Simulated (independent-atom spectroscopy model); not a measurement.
Simulated: angle-resolved photoelectron peak ratio of a uniform film on a substrate, with effective attenuation lengths from TPP-2M inelastic mean free paths (nominal band gaps) corrected for elastic scattering by the single-scattering albedo, Dirac-Hartree-Slater cross sections, magic-angle geometry in the dipole approximation. Angles are from the surface normal. Film Nb (8.34 g/cm³) on SiO₂ (2.2 g/cm³), photon energy 1253.6 eV, peaks Nb 3d5/2 (film) and O 1s (substrate).

Attenuation lengths: 1.51 nm for the film peak in the film, 1.10 nm for the substrate peak in the film and 2.05 nm in the substrate.

Question: The model is R = R∞·[1 − exp(−d/(L_f cos θ))]/exp(−d/(L_s cos θ)), with L_f and L_s the lengths of the film and substrate peaks in the film, and R∞ = 1.565 the ratio of the two bulk signals. How thick is the film?

| emission angle (°) | film/substrate ratio |
| --- | --- |
| 0 | 37.1 |
| 10 | 39.2 |
| 20 | 46.4 |
| 30 | 63.4 |
| 40 | 106 |
| 45 | 153 |
| 50 | 244 |

Answer: d = 3.6 nm. At normal emission 1 − exp(−d/L_f) = 0.908 and exp(−d/L_s) = 0.0383, which gives R ≈ 37.1.
